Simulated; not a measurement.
A: Mg₂Ge (anti-fluorite), a = 6.421 Å, b = 6.421 Å, c = 6.421 Å, α = 90.00°, β = 90.00°, γ = 90.00°
B: hypothetical PbTe (zinc blende), a = b = c = 7.335 Å, α = β = γ = 90.00°
C: GaN (zinc blende), a = 4.549 Å, b = 4.549 Å, c = 4.549 Å, α = 90.00°, β = 90.00°, γ = 90.00°

Scan: energy over volume and axial ratio (atoms clamped). All come from one method, each on a k mesh of its own. All were relaxed with their symmetry unable to fall. PbTe was placed on the zincblende prototype; in this space group it isn't among the measured cells at hand, so it is a hypothetical phase, unless it forms under other conditions; the measured ambient cells at hand have space group No. 225. Spin-orbit coupling is left out.

### Question
Put the candidates in order of shear modulus C′ = (C11 − C12)/2 (fitted), lowest first, for PBE (plane waves to 420 eV, PAW, scalar-relativistic).

### Answer
B (2 GPa), A (43 GPa), C (61 GPa)

(Under strain, the slope of the energy per volume gives the stress and its curvature an elastic modulus.)
